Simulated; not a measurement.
Sb₂Se₃, one structure, two calculations

Cell: a COD entry (perhaps calculated rather than measured), its atoms then relaxed with PBE in this cell.

Space group Pnma (No. 62); a = 11.7940, b = 3.9860, c = 11.6480 Å.

| site | Wyckoff | site symmetry | x | y | z |
| --- | --- | --- | --- | --- | --- |
| Sb1 | 4c | .m. | 0.5255 | 0.2500 | 0.1722 |
| Sb5 | 4c | .m. | 0.6483 | 0.7500 | 0.4613 |
| Se9 | 4c | .m. | 0.6280 | 0.7500 | 0.0538 |
| Se13 | 4c | .m. | 0.7141 | 0.2500 | 0.3053 |
| Se17 | 4c | .m. | 0.4445 | 0.7500 | 0.3698 |

One atom of each set is listed.

First run. The numbers come from a DFT calculation (PBE, plane waves and PAW, scalar-relativistic, 420 eV cutoff, Γ-centred 3×7×3 k-points, Fermi–Dirac smearing 0.02 eV).

```
site  V_zz (10²¹ V/m²)     η
 Sb1            -10.79  0.47
 Sb5            -14.07  0.01
 Se9             -27.0  0.16
Se13              7.93  0.60
Se17             15.54  0.89
```

Second run. The same atoms and settings, except that the functional is r2SCAN and the cutoff is 500 eV.

Task: Given the first result, estimate the second.

Result: 

```tsv
site	V_zz	η	change of V_zz
Sb1	-11.97	0.47	-1.18
Sb5	-15.69	0.03	-1.62
Se9	-28.4	0.17	-1.44
Se13	8.22	0.69	+0.29
Se17	16.83	0.83	+1.29
```

The largest change of V_zz is on Sb5, from -14.07 to -15.69. In per cent, |V_zz| changes by +11 on Sb, +4 to +8 on Se (all sites that start above 0.5).

Without spin–orbit coupling (the program notes it for Sb) the gradients can shift by some per cent, and by up to a factor of two, as the program warns. With these PAW files V_zz is typically within 2 to 3 % of all-electron values, but misses above 10 % occur on Sb.
For the second run: The largest force is 0.3 eV/Å, so the atoms aren't at the calculated equilibrium and relaxing them would move these values.

Of two timed runs behind this (inputs of 20 atoms), the shorter took 4 min of wall time and the longer 5.3 min, on 2 threads of Intel Xeon at 2.5 GHz (Skylake/Cascade Lake). Launch command: `dft run input.yaml --threads 2 --pin off --max-ram 5120MiB --backend cpu --events-out ev --progress --plain --runs-dir out`. The hosts were shared, and the program was a development build.
